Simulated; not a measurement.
An unnamed-code run. Input:

Unnamed-code input:
```yaml
crystal:
  lattice:
    - [0.0, 6.2749392881, 6.2749392881]
    - [6.2749392881, 0.0, 6.2749392881]
    - [6.2749392881, 6.2749392881, 0.0]
  atoms:
    - { symbol: Ta, position: [0.3018730121, 0.6981269879, 0.3018730121] }
    - { symbol: Ta, position: [0.3018730121, 0.6981269879, 0.6981269879] }
    - { symbol: Ta, position: [0.6981269879, 0.3018730121, 0.6981269879] }
    - { symbol: Ta, position: [0.6981269879, 0.3018730121, 0.3018730121] }
    - { symbol: Ta, position: [0.3018730121, 0.3018730121, 0.6981269879] }
    - { symbol: Ta, position: [0.6981269879, 0.6981269879, 0.3018730121] }
    - { symbol: Ta, position: [0.5269398067, 0.9730601933, 0.5269398067] }
    - { symbol: Ta, position: [0.5269398067, 0.9730601933, 0.9730601933] }
    - { symbol: Ta, position: [0.9730601933, 0.5269398067, 0.9730601933] }
    - { symbol: Ta, position: [0.9730601933, 0.5269398067, 0.5269398067] }
    - { symbol: Ta, position: [0.5269398067, 0.5269398067, 0.9730601933] }
    - { symbol: Ta, position: [0.9730601933, 0.9730601933, 0.5269398067] }
    - { symbol: Ta, position: [0.3317871216, 0.3317871216, 0.3317871216] }
    - { symbol: Ta, position: [0.3317871216, 0.0046386353, 0.3317871216] }
    - { symbol: Ta, position: [0.3317871216, 0.3317871216, 0.0046386353] }
    - { symbol: Ta, position: [0.0046386353, 0.3317871216, 0.3317871216] }
    - { symbol: Ta, position: [0.117529892, 0.117529892, 0.117529892] }
    - { symbol: Ta, position: [0.117529892, 0.6474103239, 0.117529892] }
    - { symbol: Ta, position: [0.117529892, 0.117529892, 0.6474103239] }
    - { symbol: Ta, position: [0.6474103239, 0.117529892, 0.117529892] }
    - { symbol: S, position: [0.6309467325, 0.6309467325, 0.6309467325] }
    - { symbol: S, position: [0.6309467325, 0.1071598025, 0.6309467325] }
    - { symbol: S, position: [0.6309467325, 0.6309467325, 0.1071598025] }
    - { symbol: S, position: [0.1071598025, 0.6309467325, 0.6309467325] }
    - { symbol: Au, position: [0.8994758838, 0.8994758838, 0.3015723485] }
    - { symbol: Au, position: [0.3015723485, 0.8994758838, 0.8994758838] }
    - { symbol: Au, position: [0.8994758838, 0.8994758838, 0.8994758838] }
    - { symbol: Au, position: [0.8994758838, 0.3015723485, 0.8994758838] }
kpoints:
  mp_grid: { grid: [6, 6, 6] }
hamiltonian:
  xc: r2scan
  pseudopotentials: { kind: paw }
scf:
  occupations: { method: gaussian, width: 0.05 }
relax:
  f_tol: 0.01
  max_steps: 60
  cell: { stress_tol: 0.015 }
output: { eigenvalues: true }
```

Output (shortened):

```
Relaxation: its limit of steps is 60 (relax.max_steps)
Pseudopotentials: kind: paw
Pseudopotential: Ta, paw, valence charge 13
Pseudopotential: S, paw, valence charge 6
Pseudopotential: Au, paw, valence charge 19
Functional definition: r2SCAN
Crystal: 28 atoms, lattice volume = 494.150 Å³
Basis set: ecut = 500 eV, 12507 PW (Γ), exchange–correlation on 288×288×288 points (64 copies of the dense FFT grid, shifted against one another)
Bands: 216, of which v1, the nominal top of the filled ones, is band 180 counted from 1 (179 counted from 0)
Symmetry: 24 space group operations
Space group: F-43m (ITA 216), of the structure as read, at distance tolerance 7.9e-5 Å
k-points: 16 of 216 (time reversal used)
PAW frozen core: Ta, regenerated for the run's functional
PAW frozen core: S, regenerated for the run's functional
PAW frozen core: Au, regenerated for the run's functional
Initial wavefunctions: pseudopotential atomic-orbital guess
Eigensolver: davidson
Functional: x = r2scan, c = r2scan; τ floored in thin density (d = 2e-4 eV/Å³)
all-band conjugate gradients solve this SCF's bands
SCF 1 converged in 10 iterations: F = -255174.520779 eV  dr2 = 3.77e-8
relax step   1: F+E_penalty+E_count = -255174.52077853 eV  Δ(F+E_penalty+E_count) = +0.000e0 eV  max|allowed force component| = 4.152e-2 eV/Å  Δτ_max = 0.0000 Å  P = +0.003 GPa  Ω = 494.150 Å³  (10 SCF iters, dr2 threshold 1.00e-7 eV, accepted)
density extrapolation: transplant  |δρ|_rms = 5.474e-2 e/Å³  SAD shift = 2.056e-2 e/Å³
Crystal: 28 atoms, lattice volume = 495.143 Å³
Basis set: ecut = 500 eV, 12627 PW (Γ), exchange–correlation on 288×288×288 points (64 copies of the dense FFT grid, shifted against one another)
Initial density: handed on by an earlier stage of this run
Initial wavefunctions: those handed on with the density
SCF 2 converged in 9 iterations: F = -255174.518702 eV  dr2 = 2.55e-8
relax step   2: F+E_penalty+E_count = -255174.51870210 eV  Δ(F+E_penalty+E_count) = +2.076e-3 eV  max|allowed force component| = 3.326e-2 eV/Å  Δτ_max = 0.0136 Å  P = -0.546 GPa  Ω = 495.143 Å³  energy of the carried Pulay correction = -3.686e-4 eV  (9 SCF …
density extrapolation: transplant  |δρ|_rms = 5.462e-2 e/Å³  SAD shift = 1.151e-2 e/Å³
Crystal: 28 atoms, lattice volume = 493.889 Å³
SCF 3 converged in 13 iterations: F = -255174.522531 eV  dr2 = 1.81e-11
relax step   3: F+E_penalty+E_count = -255174.52253062 eV  Δ(F+E_penalty+E_count) = -1.752e-3 eV  max|allowed force component| = 9.047e-3 eV/Å  Δτ_max = 0.0066 Å  P = +0.049 GPa  Ω = 493.889 Å³  energy of the carried Pulay correction = +9.679e-5 eV  (13 SCF iters, accepted)
density extrapolation: transplant  |δρ|_rms = 5.474e-2 e/Å³  SAD shift = 1.874e-3 e/Å³
Crystal: 28 atoms, lattice volume = 494.001 Å³
SCF 4 converged in 7 iterations: F = -255174.522558 eV  dr2 = 4.72e-9
relax step   4: F+E_penalty+E_count = -255174.52255754 eV  Δ(F+E_penalty+E_count) = -2.692e-5 eV  max|allowed force component| = 1.667e-3 eV/Å  Δτ_max = 0.0015 Å  P = -0.017 GPa  Ω = 494.001 Å³  energy of the carried Pulay correction = +5.520e-5 eV  (7 SCF …
density extrapolation: transplant  |δρ|_rms = 5.472e-2 e/Å³  SAD shift = 1.514e-4 e/Å³
Crystal: 28 atoms, lattice volume = 493.966 Å³
SCF 5 converged in 7 iterations: F = -255174.522573 eV  dr2 = 3.04e-10
relax step   5: F+E_penalty+E_count = -255174.52257322 eV  Δ(F+E_penalty+E_count) = -1.569e-5 eV  max|allowed force component| = 1.474e-4 eV/Å  Δτ_max = 0.0001 Å  P =  0.000 GPa  Ω = 493.966 Å³  energy of the carried Pulay correction = +6.822e-5 eV  (7 SCF …
Crystal: 28 atoms, lattice volume = 493.966 Å³
Initial wavefunctions: pseudopotential atomic-orbital guess (no wavefunctions were taken with the density)
SCF 6 converged in 5 iterations: F = -255174.522560 eV  dr2 = 1.99e-11
relax step   6: F+E_penalty+E_count = -255174.52256013 eV  Δ(F+E_penalty+E_count) = +1.309e-5 eV  max|allowed force component| = 1.463e-4 eV/Å  Δτ_max = 0.0000 Å  P =  0.000 GPa  Ω = 493.966 Å³  stress off target by 4.42e-4 GPa  SCF on the basis re-selected …
SCF converged after 5 iterations
Stability not checked: this state was not tested for a lower state beside it, because too few of the mixer's solves of this state at the end of the SCF gave a …
Free energy (F): -255174.522560 eV
Harris-Foulkes:  -255174.522560 eV  (|F-HF|=5.82e-11)
Internal energy: -255174.503681 eV  (E = F + TS)
E sigma→0 (E₀):  -255174.513120 eV
Entropy (-TS):   -0.018879 eV (-0.674 meV/atom)
Fermi energy:    18.255703 eV
--- Per-component energies (eV) ---
  E_band       = -3570.708689
  E_kinetic    = 10194.257479
  E_local      = -21980.754857  (includes V_loc(G=0)·N_el)
  E_nonlocal   = 679.293488
  E_hartree    = 8594.568730
  E_xc         = -5342.555964
  E_vxc        = -6066.933980  (∫ρ·V_xc dr)
  E_paw        = -209808.196166  (= ΣΔE_a)
  E_vpaw       = -3911.624178  (= ΣTr[D̂ρ^β])
  E_aug_tail   = 0.004494  (compensation charges beyond the density's cutoff)
  E_vtau       = 325.911705  (kinetic-family band-sum trace: ∫τ·v_τ [+ j·A + Jᵃ·Aᵃ] dr)
  E_ewald      = -37494.850917
  E_core_change = -16.269967  (= ΣΔE_core)
  E_smearing   = -0.018879  (= −TS)
  E_closure    = 0.000000  (closes the sum)
  Σ components = -255174.522560   (vs F -255174.522560, Δ=0.00e0)
--- Forces (eV/Å), atoms counted from 1 ---
  atom   1  Ta     0.00000000     0.00001187     0.00000000
  atom   2  Ta    -0.00001187     0.00000000     0.00000000
  atom   3  Ta     0.00000000    -0.00001187     0.00000000
  atom   4  Ta     0.00001187     0.00000000     0.00000000
  atom   5  Ta     0.00000000     0.00000000     0.00001187
  atom   6  Ta     0.00000000     0.00000000    -0.00001187
  atom   7  Ta     0.00000000     0.00003493     0.00000000
  atom   8  Ta    -0.00003493     0.00000000     0.00000000
  atom   9  Ta     0.00000000    -0.00003493     0.00000000
  atom  10  Ta     0.00003493     0.00000000     0.00000000
  atom  11  Ta     0.00000000     0.00000000     0.00003493
  atom  12  Ta     0.00000000     0.00000000    -0.00003493
  atom  13  Ta     0.00003112     0.00003112     0.00003112
  atom  14  Ta    -0.00003112     0.00003112    -0.00003112
  atom  15  Ta    -0.00003112    -0.00003112     0.00003112
  atom  16  Ta     0.00003112    -0.00003112    -0.00003112
  atom  17  Ta    -0.00006234    -0.00006234    -0.00006234
  atom  18  Ta     0.00006234    -0.00006234     0.00006234
  atom  19  Ta     0.00006234     0.00006234    -0.00006234
  atom  20  Ta    -0.00006234     0.00006234     0.00006234
  atom  21  S      0.00014631     0.00014631     0.00014631
  atom  22  S     -0.00014631     0.00014631    -0.00014631
  atom  23  S     -0.00014631    -0.00014631     0.00014631
  atom  24  S      0.00014631    -0.00014631    -0.00014631
  atom  25  Au     0.00000320     0.00000320    -0.00000320
  atom  26  Au    -0.00000320     0.00000320     0.00000320
  atom  27  Au    -0.00000320    -0.00000320    -0.00000320
  atom  28  Au     0.00000320    -0.00000320     0.00000320
  max |Σ_I F_I| component: 2.65e-17 eV/Å
--- Stress (GPa, compression-positive) ---
       -0.000442       0.000000       0.000000
        0.000000      -0.000442       0.000000
        0.000000       0.000000      -0.000442
  P = ⅓ Tr σ = -0.0004 GPa (-0.004 kbar)
  The stress holds the Pulay correction. Without it, at fixed plane waves, as pw.x and ABINIT print it: P = -0.0600 GPa
  The stress includes an estimate of the error left by incomplete SCF convergence (largest component  0.0000 GPa …
--- Band table (eV; the first three rows and the last of 16) ---
  k-point 0: bands = ["-90.5725", "-90.5724", "-90.5724", "-90.5724", "-51.9939", "-51.9896", "-51.9896", "-51.9896", "-51.9877", "-51.9877", "-51.5941", "-51.5900", "-51.5900", "-51.5900", "-51.5878", "-51.5878", "-51.4724", "-51.4724", "-51.4724", …
  k-point 1: bands = ["-90.5725", "-90.5724", "-90.5724", "-90.5724", "-51.9939", "-51.9896", "-51.9896", "-51.9896", "-51.9877", "-51.9877", "-51.5940", "-51.5901", "-51.5899", "-51.5899", "-51.5879", "-51.5879", "-51.4724", "-51.4724", "-51.4724", …
  k-point 2: bands = ["-90.5725", "-90.5724", "-90.5724", "-90.5724", "-51.9937", "-51.9898", "-51.9895", "-51.9895", "-51.9877", "-51.9877", "-51.5939", "-51.5903", "-51.5898", "-51.5898", "-51.5881", "-51.5881", "-51.4724", "-51.4724", "-51.4724", …
  k-point 15: bands = ["-90.5725", "-90.5724", "-90.5724", "-90.5724", "-51.9935", "-51.9897", "-51.9897", "-51.9897", "-51.9878", "-51.9876", "-51.5937", "-51.5899", "-51.5898", "-51.5898", "-51.5885", "-51.5880", "-51.4724", "-51.4724", "-51.4724", …
  band table: 216 of 216 bands, residual norms ≤ 1.0e-3 eV
--- Relaxed structure (5 steps of the walk, 4 accepted, 1 SCFs on fresh bases) ---
  F+E_penalty+E_count = -255174.52256013 eV   max|allowed force component| = 1.463e-4 eV/Å   (the final SCF, on the basis selected at the relaxed cell)
to start a new deck from the relaxed geometry:
  cell:  # Å, volume = 493.9661 Å³
    - [0.0, 6.274161977864848, 6.274161977864848]
    - [6.274161977864848, 0.0, 6.274161977864848]
    - [6.274161977864848, 6.274161977864848, 0.0]
  atoms:
    - { symbol: Ta, position: [0.3025111388946526, 0.6974888611053474, 0.30251113889465264] }
    - { symbol: Ta, position: [0.30251113889465275, 0.6974888611053472, 0.6974888611053474] }
    - { symbol: Ta, position: [0.6974888611053472, 0.30251113889465275, 0.6974888611053474] }
    - { symbol: Ta, position: [0.6974888611053474, 0.3025111388946526, 0.30251113889465264] }
    - { symbol: Ta, position: [0.3025111388946526, 0.3025111388946526, 0.6974888611053474] }
    - { symbol: Ta, position: [0.6974888611053472, 0.6974888611053472, 0.30251113889465275] }
    - { symbol: Ta, position: [0.5271807757354193, 0.9728192242645807, 0.5271807757354194] }
    - { symbol: Ta, position: [0.5271807757354193, 0.9728192242645807, 0.9728192242645806] }
    - { symbol: Ta, position: [0.9728192242645807, 0.5271807757354193, 0.9728192242645806] }
    - { symbol: Ta, position: [0.9728192242645807, 0.5271807757354193, 0.5271807757354194] }
    - { symbol: Ta, position: [0.5271807757354193, 0.5271807757354193, 0.9728192242645807] }
    - { symbol: Ta, position: [0.9728192242645807, 0.9728192242645807, 0.5271807757354193] }
    - { symbol: Ta, position: [0.3317562390289751, 0.3317562390289751, 0.3317562390289751] }
    - { symbol: Ta, position: [0.3317562390289751, 0.004731282913074786, 0.33175623902897505] }
    - { symbol: Ta, position: [0.3317562390289751, 0.3317562390289751, 0.004731282913074786] }
    - { symbol: Ta, position: [0.004731282913074786, 0.3317562390289751, 0.33175623902897505] }
    - { symbol: Ta, position: [0.11738188094177342, 0.11738188094177342, 0.11738188094177342] }
    - { symbol: Ta, position: [0.11738188094177343, 0.6478543571746795, 0.11738188094177343] }
    - { symbol: Ta, position: [0.11738188094177342, 0.11738188094177342, 0.6478543571746797] }
    - { symbol: Ta, position: [0.6478543571746795, 0.11738188094177343, 0.11738188094177343] }
    - { symbol: S, position: [0.6308706560159081, 0.6308706560159081, 0.6308706560159081] }
    - { symbol: S, position: [0.6308706560159081, 0.10738803195227542, 0.6308706560159081] }
    - { symbol: S, position: [0.6308706560159081, 0.6308706560159081, 0.10738803195227542] }
    - { symbol: S, position: [0.10738803195227542, 0.6308706560159081, 0.6308706560159081] }
    - { symbol: Au, position: [0.8992374122754248, 0.8992374122754248, 0.3022877631737255] }
    - { symbol: Au, position: [0.3022877631737255, 0.8992374122754248, 0.8992374122754249] }
    - { symbol: Au, position: [0.8992374122754248, 0.8992374122754248, 0.8992374122754248] }
    - { symbol: Au, position: [0.8992374122754248, 0.3022877631737255, 0.8992374122754249] }
```

Cost: very roughly 60 core-minutes on shared cores.

The first step of the workflow began from a Materials Project structure, measured or hypothetical; the Crystallography Open Database copy checked does not list it. Whether it is the stable phase at ambient conditions was not checked. The cell was relaxed with r²SCAN under the symmetry of its start; its stability against distortions is not shown here. The run is not spin-polarised. Spin–orbit coupling is left out wherever it is not named.

Potentials: the later of the program's two PAW sets.

The unnamed code is a plane-wave DFT program.
